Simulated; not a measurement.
FeCo:
```cif
data_Co2Fe2
_chemical_formula_sum 'Fe2 Co2'
_space_group_name_H-M_alt 'P 1'
_space_group_IT_number 1
_cell_length_a 4.01561
_cell_length_b 4.01561
_cell_length_c 4.01561
_cell_angle_alpha 60.000
_cell_angle_beta 60.000
_cell_angle_gamma 60.000
loop_
_space_group_symop_operation_xyz
  'x, y, z'
loop_
_atom_site_label
_atom_site_type_symbol
_atom_site_fract_x
_atom_site_fract_y
_atom_site_fract_z
_atom_site_occupancy
Fe1 Fe 0.25000 0.25000 0.25000 1
Fe2 Fe 0.00000 0.00000 0.00000 1
Co1 Co 0.50000 0.50000 0.50000 1
Co2 Co 0.75000 0.75000 0.75000 1
```
The run is spin-polarised.

This is the PBE-relaxed structure.

Q: All from plane-wave PAW PBE, unless another level is named. Predict the magnetic order.

A: ferromagnetic.

Space group Fd-3m. A made-up cell: these elements were put on the sites of a structure type; neither database checked (COD, Materials Project) lists it. It is not the phase usual at ambient conditions (space group No. 221). Symmetry was held in the PBE relaxation; its stability against distortions is not shown here. Magnetic state: ferromagnetic, chosen from 5 collinear starts compared on coarse meshes (ties went to the first, and starts can fall back to one state), not a proven ground state.

Potentials: the later of the program's two PAW sets.
